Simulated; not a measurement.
Starting cell, MgTl (CsCl type):

```
CELL_PARAMETERS angstrom
      7.38520     0.00000     0.00000
      3.69260     3.69260     0.00000
      0.00000     0.00000     3.69260
ATOMIC_POSITIONS crystal
  Mg 0.00000 0.00000 0.00000
  Mg 0.50000 0.00000 0.00000
  Tl 0.00000 0.50000 0.50000
  Tl 0.50000 0.50000 0.50000
```

The atoms are displaced by Q × the pattern below (from a DFPT mode at M = (0.5, 0.5, 0.0), largest move 1; Q in Å), at fixed cell. (q is in reciprocal vectors of the primitive cell; the cell shown is doubled to hold the pattern.)

| atom | x | y | z |
|---|---|---|---|
| Mg1 | 0.000 | 0.000 | -1.000 |
| Mg2 | 0.000 | 0.000 | 1.000 |

Atoms not listed stay in place.

Method: PBE (plane waves to 420 eV, PAW, scalar-relativistic). k mesh 13×13×13 (Γ-centred), Fermi-Dirac smearing 0.05 eV. Energies are smeared free energies. With partly filled bands, energies and forces of such displacements shift with the k mesh and the smearing. MgTl was relaxed with its symmetry unable to fall. Spin-orbit coupling is left out, though Tl is heavy. The zero of ΔE is the undisplaced structure. The last digit holds for this mesh only.

```tsv
Q (Å)	ΔE (meV/cell)
-0.1000	withheld
-0.0833	10.24
-0.0667	6.56
-0.0500	3.69
-0.0333	1.64
-0.0167	0.41
0.0000	0.00
0.0167	0.41
0.0333	1.64
0.0500	3.69
0.0667	6.56
0.0833	10.24
0.1000	withheld
```

### Question
Fit an even polynomial form (powers 2, 4) to the given rows and predict ΔE at Q = -0.1000.

### Answer
Least squares on the 11 given rows: ΔE = (1475)·Q² + (57.77)·Q⁴, in meV/cell with Q in Å; root-mean-square residual 0.003 meV/cell. At -0.1000 the fit gives 14.76 meV/cell; the calculation gives 14.75 meV/cell, so the extrapolation is off by 0.01 (+0.1 %). The quadratic term alone would give 14.75 meV/cell.

(A displaced cell: forces are minus the slopes of the energy, force constants its curvatures, and phonons follow from these.)
